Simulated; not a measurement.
## Stability checks on a candidate for La2N2O

The cell was found from a structure generator's guess, not taken from experiment.

Level of theory: DFT PBE, scalar-relativistic, plane waves, PAW. Cutoff 420 eV, Γ-centred 12×12×6 mesh (5-atom cell), Gaussian smearing of 0.10 eV, no spin polarisation.

```
La N O
1.0
     3.66047   -1.81453    0.00000
     3.66047    1.81453    0.00000
    -3.57994    0.00000    6.08652
La N O
2 2 1
Cartesian
  -0.8097 0.0000 4.4972
  4.5507 0.0000 1.5894
  2.3888 0.0000 2.5662
  1.3522 0.0000 3.5203
  0.0000 0.0000 0.0000
```

Energies over the elements count from the elements' standard structures at the same level (N₂, O₂ as molecules), with no fitted energy shifts.

Problem. These tests were run: energy against the elements; phonons on a 2×2×1 q mesh. What do they show?

Solution.

```json
{"test": "energy against the elements", "result": "−1.78 eV/atom"}
{"test": "phonons on a 2×2×1 q mesh", "result": "imaginary modes down to 16i cm⁻¹"}
```

It fails none of these tests outright. Other phases of the system weren't compared here, so this isn't yet thermodynamic stability. Undecided within the accuracy: phonons on a 2×2×1 q mesh.

The run for the phonons used a 12×12×6 k mesh and Fermi–Dirac smearing of 0.15 eV.

Wall times, where recorded: PBE single point (5 atoms), 5.2 s; PBE cell relaxation (2 runs, 5 atoms), 21 to 99 s each; PBE phonon run, 31 min. They ran on one thread of Intel Xeon 6975P-C (Granite Rapids). Each time covers all that its run computed. The hosts were shared with other jobs. The program was a development build.
